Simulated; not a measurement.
A starting guess for PtSe2:

```
CELL_PARAMETERS angstrom
     -2.57400     2.57400     6.47003
      2.57400    -2.57400     6.47003
      2.57400     2.57400    -6.47003
ATOMIC_POSITIONS crystal
  Pt 0.50000 0.50000 0.00000
  Pt 0.25000 0.75000 0.50000
  Se 0.29190 0.29190 0.00000
  Se 0.04190 0.54190 0.50000
  Se 0.45810 0.95810 0.50000
  Se 0.70810 0.70810 0.00000
```

Problem. What pressure and largest force component does PBE (plane waves, PAW) find here?

Solution. -7.9 GPa and 1.05 eV/Å.

Problem. Cell and atoms are relaxed under the start's symmetry. What changes?

Solution. The volume shrinks by 10.5 % and the energy changes by -134 meV/atom; space group I4_1/amd. Structure at the end of this first relaxation, on a coarse k-mesh:
```
CELL_PARAMETERS angstrom
     -2.53322     2.53322     5.98180
      2.53322    -2.53322     5.98180
      2.53322     2.53322    -5.98180
ATOMIC_POSITIONS crystal
  Pt 0.50000 0.50000 0.00000
  Pt 0.25000 0.75000 0.50000
  Se 0.29405 0.29405 0.00000
  Se 0.04405 0.54405 0.50000
  Se 0.45595 0.95595 0.50000
  Se 0.70595 0.70595 0.00000
```

The cell is a constructed one: a structure type filled with these elements; neither database checked (COD, Materials Project) lists it. COD files the formula under space group No. 164, so this cell is another polymorph or a model. Whether it is the stable phase at ambient conditions was not checked. The cell was relaxed with PBE under the symmetry of its start; its stability against distortions is not shown here. The run is not spin-polarised. Spin–orbit coupling is left out wherever it is not named.

Potentials: the later of the program's two PAW sets.
